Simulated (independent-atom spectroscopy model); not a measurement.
**X-ray reflectivity of Bi₂Se₃ / Al / Be / La / SiO₂**

Model calculation of the specular X-ray reflectivity by Parratt recursion with Névot-Croce roughness and Henke factors; no beam divergence or background; θ is the grazing angle of incidence, not 2θ. Photon energy 8047.8 eV; layers from the top.

```
 layer  density (g/cm³)  thickness (nm)  roughness of its top (nm)
Bi₂Se₃             5.97            10.5                       0.36
    Al              2.5            9.48                       0.16
    Be             1.62            6.85                       0.47
    La             5.96            47.8                       0.35
  SiO₂              2.2       substrate                       0.29
```

```
θ (°)  log₁₀ R
 0.06    -0.01
 0.07    -0.02
 0.08    -0.02
 0.09    -0.02
  0.1    -0.03
 0.11    -0.03
 0.12    -0.03
 0.13    -0.03
 0.14    -0.04
 0.15    -0.04
 0.16    -0.05
 0.17    -0.05
 0.18    -0.05
 0.19    -0.06
  0.2    -0.07
 0.21    -0.07
 0.22    -0.08
 0.23    -0.10
 0.24    -0.14
 0.25    -0.27
 0.26    -0.38
 0.27    -0.16
 0.28    -0.14
 0.29    -0.15
  0.3    -0.18
 0.31    -0.23
 0.32    -0.31
 0.33    -0.46
 0.34    -0.69
 0.35    -1.02
 0.36    -1.17
 0.37    -1.06
 0.38    -0.92
 0.39    -0.80
  0.4    -0.75
 0.41    -0.77
 0.42    -0.83
 0.43    -0.88
 0.44    -0.95
 0.45    -1.07
 0.46    -1.29
 0.47    -1.61
 0.48    -1.99
 0.49    -2.42
  0.5    -3.23
 0.51    -2.89
 0.52    -2.21
 0.53    -1.94
 0.54    -1.88
 0.55    -1.93
 0.56    -1.95
 0.57    -1.91
 0.58    -1.89
 0.59    -2.00
  0.6    -2.28
 0.61    -2.70
 0.62    -2.72
 0.63    -2.48
 0.64    -2.41
 0.65    -2.43
```

The reflectivity stays below one half from 0.32° on. Away from its ends the grid shows 5 minima deeper than 0.02 in log₁₀ R, and log₁₀ R is -2.4 at 0.65°.
